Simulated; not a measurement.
B:
```yaml
crystal:
  lattice:
    - [-1.15323, 1.15323, 1.15323]
    - [1.15323, -1.15323, 1.15323]
    - [1.15323, 1.15323, -1.15323]
  atoms:
    - { symbol: B, position: [0.00000, 0.00000, 0.00000] }
```

Relaxed with PBE. Special points in fractions of this cell's reciprocal vectors: Γ (0.000, 0.000, 0.000); H (0.500, -0.500, 0.500); N (0.000, 0.000, 0.500).

List the band energies nearest the Fermi level at these points for PBE in a plane-wave PAW code.

In eV from the Fermi level; about four levels below and three above (degenerate sets whole), none deeper than 8.9 eV and none from 8.7 eV upwards, so a point may list fewer or none; … stands for higher levels left out; points with the same levels are listed once.

```json
[
 {"k": "Γ", "below": "–", "above": "…"},
 {"k": "H", "below": "–", "above": "0.41 (×3) …"},
 {"k": "N", "below": "-4.60", "above": "…"}
]
```

Space group Im-3m (bcc (W type)). A made-up cell: these elements were put on the sites of a structure type; neither database checked (COD, Materials Project) lists it. It is not the phase usual at ambient conditions (space group No. 166). The PBE relaxation kept the symmetry of its start; whether a distortion lowers the energy is not shown.

Potentials: the later of the program's two PAW sets.
